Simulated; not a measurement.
V3Si (A15 (Cr3Si type), Pm-3n) at seven volumes, DFT-r²SCAN with PAW potentials, scaled uniformly. One row is withheld.

| V (Å³/atom) | P (GPa) |
|---|---|
| 11.641 | 23.32 |
| 12.025 | 14.37 |
| 12.409 | 6.66 |
| 12.792 | 0.00 |
| 13.176 | -5.74 |
| 13.560 | -10.68 |
| 13.944 | ? |

Problem. Fit the shown pressures and predict the withheld one.

Solution. P = (3/2)B₀(x^(7/2) − x^(5/2))[1 + (3/4)(B′ − 4)(x − 1)] with x = (V₀/V)^(2/3). Least squares on the six rows gives V₀ = 12.793 Å³/atom, B₀ = 206 GPa, B′ = 3.90. At V = 13.944, x = 0.9442 and P = -15.00 GPa. The run itself gave -14.92 GPa.

The cell was relaxed with r²SCAN under the symmetry of its start. Magnetic state: ferromagnetic, the only order run, not a proven ground state. Other orbital occupations within this spin state were not tried.

Potentials: the later of the program's two PAW sets.
